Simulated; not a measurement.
This guess for SmO is about to be relaxed.

```
CELL_PARAMETERS angstrom
1.40554 0.81149 5.53931
-1.40554 0.81149 5.53931
0.00000 -1.62298 5.53931
ATOMIC_POSITIONS crystal
Sm 0.00000 0.00000 0.00000
O 0.50000 0.50000 0.50000
```

Level of theory: DFT PBE, scalar-relativistic, plane waves, PAW, and for the lanthanide a 4f-in-core norm-conserving potential. Cutoff 690 eV, Gaussian smearing, Γ-centred meshes. Cell and atoms relax first on a coarse mesh and then on a finer one. In between, the cell is made exact in the group found at 0.06 Å. In metals the finer mesh still leaves noise of several meV/atom or more. The steps can't lower the symmetry of their start. No spin polarisation.

A guess keeps its type if space group and coordination stay and the shape of the cell changes little (axis ratios within about 15 %, angles within 6°); the volume may change.

**Question.** Does it keep its structure type, or change into something else?

**Answer.** It doesn't keep its type. The symmetry goes from R-3m (No. 166) to Fm-3m (No. 225). The end has the rock salt type. The volume per atom shrinks by 20.0 %, from 19.0 to 15.2 Å³. The shortest distance goes from 2.81 Å (O–O and Sm–Sm) to 2.48 Å (Sm–O). Counting neighbours within 15 % of an atom's shortest distance, the start has O 12, Sm 12 and the end O 6, Sm 6. In detail, at the end Sm is surrounded by 6 O at 2.48 Å; around O lie 6 Sm at 2.48 Å.

```
CELL_PARAMETERS angstrom
0.00000 2.47543 2.47543
2.47543 0.00000 2.47543
2.47543 2.47543 0.00000
ATOMIC_POSITIONS crystal
Sm 0.00000 0.00000 0.00000
O 0.50000 0.50000 0.50000
```

Energies over the elements count from the elements' standard structures at the same level (O₂ as a molecule), with no fitted energy shifts.

**Question.** At what energy does it end?

**Answer.** −2.74 eV/atom. It lies below the elements, which doesn't yet make it stable against other compounds or structures.

The last run used a 20×20×20 mesh for its 2-atom cell and Gaussian smearing of 0.10 eV. An odd number of valence electrons (the lanthanide is held trivalent, its 4f shell in the core) allows no gap without spin; another valence of the lanthanide, a larger cell or a magnetic state could open one. A structure relaxed within its symmetry needn't be a true minimum.

The lanthanide is trivalent by construction, without f bands, f moments or other valences. The reference runs of the other elements, and any phases without the lanthanide, used 420 eV, which shifts energies against them by under 10 meV/atom. The lanthanide's reference is the lowest of its hcp, dhcp and fcc cells.

Wall-clock times with 2 atoms in the input, where recorded: PBE single point, 5.1 s; PBE cell relaxation (2 runs), 72 to 93 s each. They ran on one thread of AMD EPYC (Zen 3). Launch command: `dft run input.yaml --threads 1 --pin off --max-ram 2560MiB --backend cpu --events-out ev --progress --plain --runs-dir out`. Each time covers all that its run computed. The hosts were shared, and the program was a development build.
